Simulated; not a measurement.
Which starts lead to the lowest Sn₃C₂ cell?

These are results of DFT PBE, scalar-relativistic, plane waves, PAW, not measurements. Each cell gets a short relaxation within its symmetry: 420 eV, a coarse mesh through Γ, smearing of 0.2 eV, at most 16 steps to 0.08 eV/Å and 0.8 GPa. No spin polarisation. Energies are free energies per atom, good to about 0.1 eV/atom between metallic cells, end volumes are rough, and groups of ends are read at 0.1 Å.

The candidates are structure types from databases with the species swapped and random cells on Wyckoff sites, with guessed sizes.

```tsv
#	made from	sites	V start (Å³/atom)
1	random sites (Pm-3m)	Sn 6f; C 1b, 3c	23.0
2	P2Rh3 cell (P-4m2)	Sn 1a, 2g; C 2g	18.9
3	random sites (P4mm)	Sn 1a, 2c; C 2c	27.0
4	random sites (P-3m1)	Sn 2d, 1b, 3e; C 3f, 1a	21.1
5	Hf3N2 cell (R-3m)	Sn 6c, 3a; C 6c	19.0
6	random sites (P-6m2)	Sn 1d, 2h; C 1a, 1c	23.7
7	random sites (Fmmm)	Sn 8e, 4b; C 8g	23.6
8	Ag2F3 cell (R-3c)	Sn 18e; C 12c	22.1
9	Fe3Ge2 cell (P-6m2)	Sn 2g, 1e; C 1f, 1c	20.7
10	random sites (Fd-3m)	Sn 16c, 8a; C 16d	23.5
11	random sites (P6mm)	Sn 2b, 1a; C 2b	23.7
12	In3Pd2 cell (P-3m1)	Sn 1a, 2d; C 2d	20.7
13	Nb3Ga2 cell (P4/mbm)	Sn 4h, 2a; C 4g	21.5
14	random sites (C2/m)	Sn 4i, 2a; C 4f	25.3
15	random sites (P-3m1)	Sn 1b, 2c; C 2d	23.6
16	random sites (P6/mmm)	Sn 3g; C 2e	23.4
17	random sites (Cmmm)	Sn 4f, 2d; C 4e	25.4
18	random sites (P6/mmm)	Sn 6l; C 2c, 2e	24.5
19	Sr2Pb3 cell (P4/mbm)	Sn 4h, 2b; C 4g	24.9
20	Cu3Te2 cell (P4mm)	Sn 2c, 1a; C 1a, 1b	20.0
21	random sites (Im-3m)	Sn 12d; C 8c	21.6
22	random sites (Im-3m)	Sn 12e; C 8c	25.0
```

Question: Which candidates end lowest after the short relaxation, and how do the others rank?

Answer: The lowest end, though stopped early, has space group P-6m2 (No. 187) and 17.6 Å³/atom; only candidate 6 reaches it. The lowest start before relaxing, candidate 5, ends close behind. 1 other end lies within 0.1 eV/atom of it, so the top isn't resolved yet.

```
 #  E start (eV/atom)  E end (eV/atom)  end group  V end (Å³/atom)       finished  same end as
 6               3.31             0.00      P-6m2             17.6  stopped early            -
13               0.93             0.08     P4/mbm             20.5            yes            -
 5               0.23             0.12       R-3m             17.1            yes            -
15               0.54             0.20      P-3m1             20.0            yes            -
 9               1.12             0.28      P-6m2             20.1  stopped early            -
12               0.78             0.31      P-3m1             18.8  stopped early            -
 8               0.48             0.36       R-3c             18.7            yes            -
 2               0.57             0.37      P-4m2             18.0            yes            -
20               1.53             0.44       P4mm             22.3            yes            -
14               1.70             0.50       C2/m             18.3  stopped early            -
22               1.58             0.52      Im-3m             18.1            yes            -
16               3.98             0.56     P6/mmm             30.2  stopped early            -
 3               1.79             0.67       P4mm             21.7            yes            -
18               7.54             0.81     P6/mmm             26.5  stopped early            -
11               2.35             0.81     P6/mmm             18.9            yes            -
 4               1.13             0.85     P6/mmm             21.8            yes            -
 7               3.57             0.86       Fmmm             28.4            yes            -
19               1.51             0.87     P4/mbm             18.2            yes            -
 1              12.64             1.10      Pm-3m             70.5            yes            -
17               5.80             1.30       Cmmm             25.3  stopped early            -
21               1.43             1.32      Im-3m             24.9            yes            -
10               4.90             2.96      Fd-3m             47.0            yes            -
```

Energies count from the lowest end; groups are read at 0.1 Å. Cells stopped early, at the step cap or the time limit, are upper bounds. Ends are matched loosely, so a merged end can be a slightly distorted copy, and ends listed apart can be strained forms of one structure.

The runs shown took about 22 CPU minutes on Arm Neoverse V2, a shared host. Some candidate types were left out of the draw beforehand, so a known form may be missing.
